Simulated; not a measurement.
# RaBr₂ (MoSi2-type structure)

The computed numbers are results of PBE, scalar-relativistic (no spin polarisation) in a plane-wave PAW code at 600 eV, 8×8×8 k-mesh, Gaussian smearing of 0.05 eV. The datasets are the program's generated set soft_2.

```
Ra Br
1.0
    -2.22350    2.22350    5.33447
     2.22350   -2.22350    5.33447
     2.22350    2.22350   -5.33447
Ra Br
1 2
Direct
  0.00000 0.00000 0.00000
  0.34247 0.34247 0.00000
  0.65753 0.65753 0.00000
```

This is a trial structure made by placing the elements on a prototype's sites, so it needn't be the stable form.

The cell has space group I4/mmm (read at 0.01 Å). In it the stress is -0.02, -0.02, -0.03, 0.00, 0.00, 0.00 GPa and the largest force component 0.004 eV/Å. Each change below starts from this cell, without further relaxation. Stress is in GPa, positive in compression, in the order xx, yy, zz, yz, xz, xy; energies are counted from the cell above.

What happens when atom 2 (Br) is moved by 0.08 Å along z?

The energy changes by 11.0 meV per cell, and the force on it along the shift is -0.284 eV/Å (−F/u = 3.56 eV/Å²). Stress: -0.01, -0.01, 0.79, 0.00, 0.00, 0.00. The gap on the mesh goes from 2.84 eV to 2.70 eV.
| atom | Fx (eV/Å) | Fy | Fz |
| --- | --- | --- | --- |
| Ra1 | 0.000 | 0.000 | 0.047 |
| Br2 | 0.000 | 0.000 | -0.284 |
| Br3 | 0.000 | 0.000 | 0.237 |
In a harmonic crystal the energy would rise by −½F·u = ½ × 3.56 × 0.08² eV = 11.4 meV, close to the run's value; the rest is anharmonic or numerical.

What happens when atom 3 (Br) is moved by 0.02 Å along x?

The energy changes by 0.2 meV per cell, and the force on it along the shift is -0.0246 eV/Å (−F/u = 1.23 eV/Å²). Stress: -0.02, -0.01, -0.03, 0.00, 0.04, 0.00.
```tsv
atom	Fx (eV/Å)	Fy	Fz
Ra1	0.010	0.000	0.000
Br2	0.015	0.000	0.005
Br3	-0.025	0.000	-0.004
```

What stress follows from an engineering strain of 1 % in zz, atoms carried along?

-0.20, -0.20, -0.54, 0.00, 0.00, 0.00 GPa; the energy changes by 1.9 meV per cell. The gap on the mesh goes from 2.84 eV to 2.88 eV.
```tsv
atom	Fx (eV/Å)	Fy	Fz
Ra1	0.000	0.000	0.000
Br2	0.000	0.000	0.065
Br3	0.000	0.000	-0.065
```
The change of the stress over the strain gives a clamped-atom stiffness of about 51 GPa for this component, a secant value that lies under the elastic constant in tension and over it in compression, by several per cent for each per cent of strain.
In a harmonic crystal the energy would rise by V(½Cε² − σ₀ε), with σ₀ the stress of the unstrained cell, = 1.9 meV, which matches.

What stress follows from an engineering strain of -1 % in xx, atoms carried along?

0.45, 0.11, 0.17, 0.00, 0.00, 0.00 GPa; the energy changes by 1.4 meV per cell. The gap on the mesh goes from 2.84 eV to 2.82 eV.
The change of the stress over the strain gives a clamped-atom stiffness of about 47 GPa for this component, a secant value that lies under the elastic constant in tension and over it in compression, by several per cent for each per cent of strain.
In a harmonic crystal the energy would rise by V(½Cε² − σ₀ε), with σ₀ the stress of the unstrained cell, = 1.4 meV, which matches.

All atoms and the cell are disturbed at random:
```
CELL_PARAMETERS angstrom
-2.18019 2.24511 5.39315
2.25541 -2.16757 5.39218
2.16671 2.15409 -5.36083
ATOMIC_POSITIONS crystal
Ra 0.98895 0.00217 0.01921
Br 0.34444 0.33996 0.99809
Br 0.66660 0.65787 0.98271
```
Give the energy change, the stress and the forces.

82.9 meV per cell; stress 0.70, 0.88, -0.76, -0.19, -0.38, 0.16 GPa. The gap on the mesh goes from 2.84 eV to 2.97 eV.
```
atom  Fx (eV/Å)      Fy      Fz
 Ra1     -0.118  -0.040   0.312
 Br2      0.027  -0.021   0.302
 Br3      0.090   0.061  -0.614
```

All atoms and the cell are disturbed at random:
```xyz
3
Lattice="-2.1711 2.2334 5.2986 2.2318 -2.2575 5.3339 2.1745 2.2609 -5.3086" Properties=species:S:1:pos:R:3 pbc="T T T"
Ra   -0.0584   -0.0498   -0.0520
Br    0.0676   -0.0030    3.6285
Br    0.0516    0.0287    7.0559
```
Give the energy change, the stress and the forces.

22.7 meV per cell; stress 0.52, -0.14, -0.39, 0.16, -0.09, 0.05 GPa. The gap on the mesh goes from 2.84 eV to 2.94 eV.
| atom | Fx (eV/Å) | Fy | Fz |
| --- | --- | --- | --- |
| Ra1 | 0.083 | 0.066 | 0.100 |
| Br2 | -0.104 | 0.008 | 0.166 |
| Br3 | 0.022 | -0.074 | -0.266 |

Kohn–Sham gaps of semilocal functionals lie under measured ones, often by a third or more. No spin–orbit coupling, a notable omission for heavy elements.

Time and hardware: 7 timed runs behind this (PBE single point; inputs of 3 atoms) took 10 to 56 s of wall time each (median 27 s), on 2 threads of Intel Xeon Platinum 8259CL (Skylake/Cascade Lake). Launch command: `dft run input.yaml --threads 2 --pin off --max-ram 3072MiB --backend cpu --events-out ev --progress --plain --runs-dir out`. The hosts were shared with other jobs. The program was a development build.
